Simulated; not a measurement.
Phonons of a relaxed structure of K by density-functional perturbation theory (low response-accuracy setting, no LO–TO term) at Γ and zone-boundary points with q components 0 or ½ of the primitive reciprocal vectors. Calculation: PBEsol (plane waves to 420 eV, PAW, scalar-relativistic). Γ-centred k-mesh 12×12×12, Fermi–Dirac smearing 0.05 eV. The values are rounded to 5 cm⁻¹; in metals and narrow-gap cells they move by 10 % and more with mesh and smearing.

```
CELL_PARAMETERS angstrom
      0.00000     3.28911     3.28911
      3.28911     0.00000     3.28911
      3.28911     3.28911     0.00000
ATOMIC_POSITIONS crystal
  K  0.50000 0.50000 0.50000
```

Space group Fm-3m (No. 225), fcc (Cu type).

```tsv
q	wavenumbers (cm⁻¹; i marks imaginary)
Γ	0 (×3)
L (½, 0, 0)	30 (×2), 80
X (½, ½, 0)	55 (×2), 80
```

No instability shows at these points (nothing beyond 15i cm⁻¹, the threshold used here). Other wavevectors were not sampled, so this does not prove stability.

No spin polarisation in the result.

The relaxed structure has the type that K is known to take under pressure; here it was relaxed at zero pressure, from a generated start.
